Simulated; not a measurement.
# Notes on RbInF₄

```
Rb In F
1.0
     3.80979    0.00000    0.00000
     0.00000    3.80979    0.00000
     0.00000    0.00000    6.56669
Rb In F
1 1 4
Cartesian
  1.9049 1.9049 3.2833
  0.0000 0.0000 0.0000
  1.9049 0.0000 0.0000
  0.0000 1.9049 0.0000
  0.0000 0.0000 1.8190
  0.0000 0.0000 4.7477
```

Single point with PBE, no spin polarisation. Cutoff 420 eV, PAW datasets, 7×7×4 Γ-centred k mesh, fermi-dirac filling (width 0.0831 eV).

(1) Which orbitals make up the band edges?

(2) Is it stable against the elements?

(3) Where is the largest force?

(4) What do density and ELF say about some of the short contacts?

(5) Is the cell too large or too small?

(6) How is the charge shared?

(7) Is there a gap, and of what kind?

Origin: a known structure type with other elements, at an estimated volume, so it need not be a known compound. Caveats: atoms or cell far from equilibrium.

Answers

(1) Within 0.7 eV of the edges, the states project mainly on F p (82 %) and In d (17 %) below the gap and on Rb s (60 %), F s (15 %) and In s (12 %) above it.

(2) -2.11 eV an atom against the elements' usual phases (free molecules for gases, crystals otherwise, with no correction for O₂ or N₂), so it is bound against them; other compounds may still compete. Relaxing would lower it.

(3) The largest is on F5 (and as large on other atoms): 6.97 eV/Å, components (0.00, 0.00, 6.97). It makes 180° with the line to a nearest neighbour, In2 at 1.82 Å, pointing away from it.

(4) In–F at 1.82 Å: least valence density 1.01 e/Å³ and ELF 0.19 there. Rb–F at 3.07 Å: least valence density 0.06 e/Å³ and ELF 0.02 there, a closed-shell (ionic or weak) contact. Both are smooth PAW fields, read partly inside the augmentation spheres.

(5) The pressure is 34.6 GPa (compression positive), so with the atoms held at these fractions the cell would first expand; the forces are large, so a full relaxation may end otherwise. The principal stresses 30.8, 30.8, 42.1 GPa differ, so its shape would change too.

(6) Bader charges in e: Rb +0.91, In +2.20, F -0.78. In the mean In gives up most and F takes most.

(7) The gap is 4.85 eV, indirect (the least direct gap found is 6.71 eV). A semilocal functional usually gives too small a gap.

Time and hardware: the run behind this (6 atoms in its input) took 49 s of wall time on one thread (processor not recorded). The program was a development build.
